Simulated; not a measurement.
Here is the system:

ZnInNO:
```cif
data_InNOZn
_chemical_formula_sum 'In1 Zn1 O1 N1'
_space_group_name_H-M_alt 'P 1'
_space_group_IT_number 1
_cell_length_a 3.43928
_cell_length_b 3.43928
_cell_length_c 5.39802
_cell_angle_alpha 90.000
_cell_angle_beta 90.000
_cell_angle_gamma 120.000
loop_
_space_group_symop_operation_xyz
  'x, y, z'
loop_
_atom_site_label
_atom_site_type_symbol
_atom_site_fract_x
_atom_site_fract_y
_atom_site_fract_z
_atom_site_occupancy
In1 In 0.33333 0.66667 0.51024 1
Zn1 Zn 0.66667 0.33333 0.99672 1
O1 O 0.33333 0.66667 0.11100 1
N1 N 0.66667 0.33333 0.63204 1
```

This is the PBEsol-relaxed structure.

Question: All from the unnamed program at the PBEsol level (PAW), unless another level is named. Estimate the HSE06 gap on the PBEsol cell.

Answer: 1.07 eV (a hybrid on a coarse mesh can open a false gap in a semimetal).

Question: What about the formation energy from the elements (no fitted shifts)?

Answer: -0.66 eV/atom.

Question: Give the gap with spin–orbit coupling.

Answer: none (metallic).

Space group P3m1. The start of the workflow was typed in or built on a structure type; neither database checked (COD, Materials Project) lists it. Whether it is the stable phase at ambient conditions was not checked. The cell was relaxed with PBEsol under the symmetry of its start; its stability against distortions is not shown here. The references are the lowest solids computed at this level, not always the standard phases (solids in place of the gases). Scalar-relativistic: spin–orbit coupling is off unless named, which matters more the heavier the elements.

Potentials: the earlier of the program's two PAW sets. The files were generated under PBE; for other functionals the program regenerates the frozen cores, and for LDA and PBEsol the local potential too.
